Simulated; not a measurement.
Values for one crystal, relaxed and computed with DFT-PBE with PAW potentials; other levels are named.

* **Volume per atom**: 10.87 Å³
* **Band gap**: 0.92 eV (indirect)
* **Valence-band maximum**: on the M–S line, 49 % of the way from M
* **Smallest direct gap on the standard path**: 1.53 eV
* **Conduction-band minimum**: at Γ
* **Pressure derivative B′**: 4.2
* **Bulk modulus (Birch–Murnaghan fit)**: 115 GPa

Which of these materials gives this?
(A) MgAl3N3O, Pm (Pearson symbol mP8)
(B) MgS, rock salt
(C) BeTe, zinc blende
(D) Mg2BeN2, I4/mmm (Mg on 4e, Be on 2a, N on 4e)

D, Mg2BeN2, I4/mmm (Mg on 4e, Be on 2a, N on 4e)

The start of the workflow was typed in or built on a structure type; neither database checked (COD, Materials Project) lists it. Whether it is the stable phase at ambient conditions was not checked. The PBE relaxation kept the symmetry of its start; whether a distortion lowers the energy is not shown.

Potentials: the earlier of the program's two PAW sets.
